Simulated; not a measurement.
Starting cell, ZrSiS (space group P4/nmm):

```xyz
12
Lattice="6.9960 0.0000 0.0000 3.4980 3.4980 0.0000 0.0000 0.0000 7.9728" Properties=species:S:1:pos:R:3 pbc="T T T"
Zr     6.9960     1.7490     5.8090
Zr     3.4980     1.7490     5.8090
Zr     1.7490     0.0000     2.1638
Zr     5.2470     0.0000     2.1638
Si     0.0000     0.0000     0.0000
Si     3.4980     0.0000     0.0000
Si     1.7490     1.7490     0.0000
Si     5.2470     1.7490     0.0000
S      1.7490     0.0000     4.9454
S      5.2470     0.0000     4.9454
S      6.9960     1.7490     3.0274
S      3.4980     1.7490     3.0274
```

The atoms are displaced by Q × the pattern below (from a DFPT mode at M = (0.5, 0.5, 0.0), largest move 1; Q in Å), at fixed cell. It is one choice among 2 degenerate patterns. (q is in reciprocal vectors of the primitive cell; the cell shown is doubled to hold the pattern.)

```json
[
 {"atom": "Zr1", "x": "0.999", "y": "-0.049", "z": "0.000"},
 {"atom": "Zr2", "x": "-0.999", "y": "0.049", "z": "0.000"},
 {"atom": "Zr3", "x": "0.049", "y": "-0.999", "z": "0.000"},
 {"atom": "Zr4", "x": "-0.049", "y": "0.999", "z": "0.000"},
 {"atom": "Si5", "x": "0.000", "y": "0.000", "z": "0.022"},
 {"atom": "Si6", "x": "0.000", "y": "0.000", "z": "-0.022"},
 {"atom": "Si7", "x": "0.000", "y": "0.000", "z": "0.444"},
 {"atom": "Si8", "x": "0.000", "y": "0.000", "z": "-0.444"},
 {"atom": "S9", "x": "0.041", "y": "-0.832", "z": "0.000"},
 {"atom": "S10", "x": "-0.041", "y": "0.832", "z": "0.000"},
 {"atom": "S11", "x": "0.832", "y": "-0.041", "z": "0.000"},
 {"atom": "S12", "x": "-0.832", "y": "0.041", "z": "0.000"}
]
```

The numbers are results of LDA (plane waves to 420 eV, PAW, scalar-relativistic), not measurements. k mesh 13×13×6 (Γ-centred), Fermi-Dirac smearing 0.05 eV. Energies are smeared free energies. Stress and pressure are positive under compression. With partly filled bands, energies and forces of such displacements shift with the k mesh and the smearing. ZrSiS is run without spin polarisation. ZrSiS was relaxed with its symmetry unable to fall. ΔE is measured from the undisplaced structure.

Give the computed ΔE (meV/cell) and P (GPa) at Q (Å) = -0.150, -0.120, -0.090, -0.030, 0.090, 0.120, 0.150, 0.180.


```tsv
Q (Å)	ΔE (meV/cell)	P (GPa)
-0.150	539	0.4
-0.120	345	0.3
-0.090	194	0.2
-0.030	22	0.0
0.090	194	0.2
0.120	345	0.3
0.150	539	0.4
0.180	776	0.6
```

(A displaced cell: forces are minus the slopes of the energy, force constants its curvatures, and phonons follow from these.)
